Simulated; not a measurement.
B6P:
Space group R-3m, hexagonal axes (No. 166); a = b = 5.979 Å, c = 11.829 Å, α = β = 90.00°, γ = 120.00°

```json
[
 {"atom": "B", "site": "18h", "symmetry": ".m", "x": "0.1555", "y": "0.3109", "z": "0.0284"},
 {"atom": "B", "site": "18h", "symmetry": ".m", "x": "0.2092", "y": "0.1046", "z": "0.1174"},
 {"atom": "P", "site": "6c", "symmetry": "3m", "x": "0.0000", "y": "0.0000", "z": "0.4051"}
]
```
(The calculation used a cell of 14 atoms; values per cell refer to that cell.)

Relaxed at zero pressure with r²SCAN in a plane-wave PAW code.

**Question.** The volume is raised by 6 % and shape and atoms relax at that volume. What pressure results, and how do the axes share the change?

**Answer.** -10.8 GPa; a 1.8 %, b 1.8 %, c 2.2 %; the energy rises by 18 meV/atom.

**Question.** The gap sampled on the k-mesh is 2.67 eV before. And after?

**Answer.** 2.59 eV.

**Question.** Give the new structure.

**Answer.** 
Space group R-3m, hexagonal axes (No. 166); a = b = 6.0890 Å, c = 12.0903 Å, α = β = 90.00°, γ = 120.00°

```csv
atom,site,symmetry,x,y,z
B,18h,.m,0.1549,0.3098,0.0285
B,18h,.m,0.2097,0.1049,0.1166
P,6c,3m,0.0000,0.0000,0.4051
```

The phase is kept; no other phase was compared at this pressure.

The workflow started from a Materials Project entry (that database holds measured and hypothetical structures alike); the Crystallography Open Database copy checked does not list it. Whether it is the stable phase at ambient conditions was not checked. The cell was relaxed with r²SCAN under the symmetry of its start; its stability against distortions is not shown here.

Potentials: the earlier of the program's two PAW sets. The files were generated under PBE; for other functionals the program regenerates the frozen cores, and for LDA and PBEsol the local potential too.
